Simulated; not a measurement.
Hf2NS2:
```xyz
5
Lattice="3.4107 0.0000 0.0000 -1.7054 2.9538 0.0000 0.0000 0.0000 38.0000" Properties=species:S:1:pos:R:3 pbc="T T F"
S      0.0000     1.9692    16.1645
Hf     1.7054     0.9846    17.7199
N      0.0000     0.0000    19.0000
Hf     0.0000     1.9692    20.2801
S      1.7054     0.9846    21.8355
```
Free-standing layer in the xy plane with vacuum along z and no interaction between images.

Relaxed with PBE.

**Question.** All from DFT-PBE with PAW potentials, unless another level is named. Give the electronic character.

**Answer.** metallic.

**Question.** Predict the work function.

**Answer.** 5.57 eV.

**Question.** Next, the gap with spin–orbit coupling?

**Answer.** none.

Space group P-3m1 (M2XT2 MXene (fcc sites)-type). The layer was typed in or built on a layer type; whether it exists free-standing was not checked. The cell was relaxed with PBE under the symmetry of its start; its stability against distortions is not shown here. The workflow began spin-polarised and lost its moments. Spin–orbit coupling is left out wherever it is not named.

Potentials: the later of the program's two PAW sets.
